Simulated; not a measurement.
The elements of this relaxed trial crystal are hidden behind letters.

```
lattice vectors (Å)
   2.7346    0.0000    0.0000
   0.0000    2.7346    0.0000
   0.0000    0.0000    6.5258
fractional positions
X 0.5000 0.5000 0.5776
Z 0.0000 0.0000 0.8976
Q 0.5000 0.5000 0.1709
```

The calculation used DFT PBE, scalar-relativistic, plane waves, PAW. Settings of the last relaxation (3-atom cell): 420 eV, 16×16×8 k points, Gaussian smearing of 0.10 eV, no spin polarisation.

```
Space group                                : P4mm (No. 99)
Conventional cell                          : a = 2.735 Å, c = 6.526 Å
Volume per atom                            : 16.27 Å³
Density                                    : 9.24 g/cm³
Energy over the elements                   : +0.24 eV/atom
Gap on the 16×16×8 mesh of the 3-atom cell : 0 eV (a metal)
```

Energies are uncorrected and count from the elements' standard states at the same level.

Question: X is a d-block element of period 6, Z is a p-block element of period 3 and Q is a d-block element of period 4. Which elements are they?

Answer: X = Ta, Z = Al, Q = Cu, so the formula is TaAlCu. Density times volume gives a mean mass of 9.24 × 16.27/1.6605 = 90.5 u per atom, and this set has 90.5 u. Around Ta lie 1 Cu at 2.65 Å, 4 Ta at 2.73 Å and 4 Al at 2.85 Å; Al is surrounded by 4 Cu at 2.63 Å, 4 Al at 2.73 Å and 4 Ta at 2.85 Å; around Cu lie 4 Al at 2.63 Å, 1 Ta at 2.65 Å and 4 Cu at 2.73 Å. Other sets within the hints have nearly the same mass, so mass alone doesn't settle it; this one was computed.

Spin–orbit coupling, which can matter for Ta, is left out. A structure relaxed within its symmetry needn't be a true minimum.

Wall time of the runs with 3 atoms in the input, where recorded: PBE single point, 3.9 s; PBE cell relaxation (2 runs), 1.8 to 3 min each. They ran on one thread of Intel Xeon at 2.7 GHz. Launch command: `dft run input.yaml --threads 1 --pin off --max-ram 2560MiB --backend cpu --events-out ev --progress --plain --runs-dir out`. Each time covers all that its run computed. The hosts were shared, and the program was a development build.
